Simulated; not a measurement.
Ti$_{3}$AlC (anti-perovskite), relaxed with LDA (plane waves, PAW): a = 4.105 Å, b = 4.105 Å, c = 4.105 Å, α = 90.00°, β = 90.00°, γ = 90.00°.

ΔH_f (eV/atom): -0.64
B₀ by P(V) fit (GPa): 172
K_Hill (GPa): 172
G_Hill (GPa): 106
highest Γ mode, no LO–TO term (cm⁻¹): 724
Θ_D (K): 678

Problem. The same phase is relaxed and computed with PBEsol in the same code. What are the cell and these values now?

Solution. a = b = c = 4.140 Å, α = β = γ = 90.00°.

ΔH_f (eV/atom): -0.63
B₀ by P(V) fit (GPa): 163
K_Hill (GPa): 163
G_Hill (GPa): 103
highest Γ mode, no LO–TO term (cm⁻¹): 708
Θ_D (K): 669

Standing as an ambient phase not checked: Ti3AlC, anti-perovskite. All cells were relaxed under the symmetry of their starts (and spin orders); stability against distortions was not tested throughout. Rows with no word on spin ran without spin polarisation.

Potentials: the earlier of the program's two PAW sets. The files were generated under PBE; for other functionals the program regenerates the frozen cores, and for LDA and PBEsol the local potential too.

The program is a plane-wave DFT code.

Formation energies count from the lowest solids of the elements computed at the same level, not from gases.
